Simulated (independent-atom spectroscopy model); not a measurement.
# X-ray reflectivity of CaF₂ / Be / GaAs / Sn / Al₂O₃

Model calculation of the specular X-ray reflectivity by Parratt recursion with Névot-Croce roughness and Henke factors; no beam divergence or background; θ is the grazing angle of incidence, not 2θ. Photon energy 17479.3 eV; layers from the top.

```csv
layer,density (g/cm³),thickness (nm),roughness of its top (nm)
CaF₂,3.1,7.11,0.34
Be,1.81,5.54,0.9
GaAs,4.84,36.5,0.46
Sn,7.1,4.72,0.47
Al₂O₃,3.95,substrate,0.44
```

| θ (°) | log₁₀ R |
| --- | --- |
| 0.06 | -0.01 |
| 0.07 | -0.01 |
| 0.08 | -0.01 |
| 0.09 | -0.01 |
| 0.1 | -0.02 |
| 0.11 | -0.04 |
| 0.12 | -0.10 |
| 0.13 | -0.35 |
| 0.14 | -0.62 |
| 0.15 | -0.86 |
| 0.16 | -0.66 |
| 0.17 | -1.21 |
| 0.18 | -0.79 |
| 0.19 | -0.92 |
| 0.2 | -1.63 |
| 0.21 | -1.21 |
| 0.22 | -1.22 |
| 0.23 | -1.98 |
| 0.24 | -2.35 |
| 0.25 | -1.84 |
| 0.26 | -2.13 |
| 0.27 | -2.53 |
| 0.28 | -2.58 |
| 0.29 | -3.48 |
| 0.3 | -2.52 |
| 0.31 | -2.15 |
| 0.32 | -2.37 |
| 0.33 | -3.35 |
| 0.34 | -2.58 |
| 0.35 | -2.33 |
| 0.36 | -2.62 |
| 0.37 | -3.61 |
| 0.38 | -3.14 |
| 0.39 | -3.00 |
| 0.4 | -3.61 |
| 0.41 | -4.49 |
| 0.42 | -3.61 |
| 0.43 | -3.84 |
| 0.44 | -3.74 |
| 0.45 | -3.30 |

The reflectivity stays below one half from 0.13° on. Away from its ends the grid shows 9 minima deeper than 0.02 in log₁₀ R, and log₁₀ R is -3.3 at 0.45°. Above the critical angle this step would barely resolve the fastest fringes.
